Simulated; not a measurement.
A generator proposed this cell of CoSiNi.

```xyz
3
Lattice="-1.8720 2.1713 2.6144 1.8720 -2.1713 2.6144 1.8720 2.1713 -2.6144" Properties=species:S:1:pos:R:3 pbc="T T T"
Co    0.0000    0.0000    2.6144
Si    0.0000    2.1713    0.0000
Ni    0.0000    0.0000    0.0000
```

Computed with an electronic-structure code, DFT PBE, scalar-relativistic, plane waves, PAW. Plane waves to 420 eV, a k mesh through Γ of 6×6×6 on the computed 3-atom cell and Gaussian smearing (0.10 eV); collinear spin from starting moments 3.0 0.0 -2.0 μB.

The zero of energy is the elements' standard structures at the same level; no fitted shifts are applied.

Q: What does a single point on this coarse mesh give?

A: The pressure is 21.1 GPa (the mean over three directions, positive in compression), the largest force is 0.00 eV/Å (symmetry fixes the atoms), and the energy is +1.16 eV/atom against the elements. The shortest distance is 1.87 Å.

Q: Is it a good guess?

A: A rough one: relaxing gains about 0.59 eV/atom (the start's value is from the coarse mesh, so the gain is rough) in 14 ionic steps and ends at +0.57 eV/atom on the finer mesh. The symmetry stays Immm (No. 71). The volume per atom grows by 5.6 %, from 14.2 to 15.0 Å³. The shortest distance goes from 1.87 Å (Co–Si) to 2.19 Å (Si–Ni). Conventional cell: a = 4.380 Å, b = 4.414 Å, c = 4.644 Å. Co is surrounded by 2 Si at 2.21 Å and 2 Ni at 2.32 Å; Si is surrounded by 2 Ni at 2.19 Å and 2 Co at 2.21 Å; Ni is surrounded by 2 Si at 2.19 Å and 2 Co at 2.32 Å.

The last run used collinear spin, a 14×14×14 mesh for its 3-atom cell and Gaussian smearing of 0.10 eV. The magnetic state reached may not be the lowest. The relaxation can't lower the symmetry of the start, and the grade says only how near the guess is to its own end. A later test with randomly moved atoms led to a structure 865 meV/atom lower, so this end is a saddle point or a shallow minimum.

Wall times with 3 atoms in the input, where recorded: PBE single point, 4.6 s; PBE cell relaxation (2 runs), 31 to 75 s each. They ran on 4 threads of Intel Xeon at 2.7 GHz. Launch command: `dft run input.yaml --threads 4 --pin off --max-ram 8192MiB --backend cpu --events-out ev --progress --plain --runs-dir out`. The times give a sense of scale, and aren't a controlled comparison. The hosts were shared with other jobs. The program was a development build.
